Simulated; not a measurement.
Task: Name crystals whose computed values (the unnamed program at the r²SCAN level (PAW)) fall in these windows: electron conductivity mass (mₑ) 0.15 to 0.21; HSE06 gap (eV) 1.7 to 2.2; gap (eV) 0.85 to 1.2.

Result: 

| crystal | electron conductivity mass (mₑ) | HSE06 gap (eV) | gap (eV) |
|---|---|---|---|
| ZnCu2GeS4, I-4 (Pearson symbol tI16) | 0.18 | 1.91 | 1.02 |
Others may fit too.

The cell was relaxed under the symmetry of its start. Rows with no word on spin ran without spin polarisation. Scalar-relativistic: spin–orbit coupling is off unless named, which matters more the heavier the elements.

Potentials: the later of the program's two PAW sets.
